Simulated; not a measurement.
BaHfO3 (cubic perovskite, space group No. 221), the unnamed program at the PBEsol level (PAW): ε∞ = 4.76, cell volume 71.89 Å³. Infrared-active transverse modes:

```json
[
 {"ω_TO (cm⁻¹)": "99.3", "oscillator strength S_xx (e²/amu)": "0.2855"},
 {"ω_TO (cm⁻¹)": "183.2", "oscillator strength S_xx (e²/amu)": "1.051"},
 {"ω_TO (cm⁻¹)": "523.4", "oscillator strength S_xx (e²/amu)": "0.7387"}
]
```

Problem. Compute the static dielectric constant.

Solution. Each mode adds (4.921e7/V) S/ω²: 19.80, 21.44, 1.85. So ε0 = 47.9.

Space group Pm-3m (cubic perovskite). Symmetry was held in the PBEsol relaxation; of distortions, only those at the zone centre were tested. The run is not spin-polarised. Scalar-relativistic: spin–orbit coupling is off unless named, which matters more the heavier the elements.

Potentials: the earlier of the program's two PAW sets. The files were generated under PBE; for other functionals the program regenerates the frozen cores, and for LDA and PBEsol the local potential too.
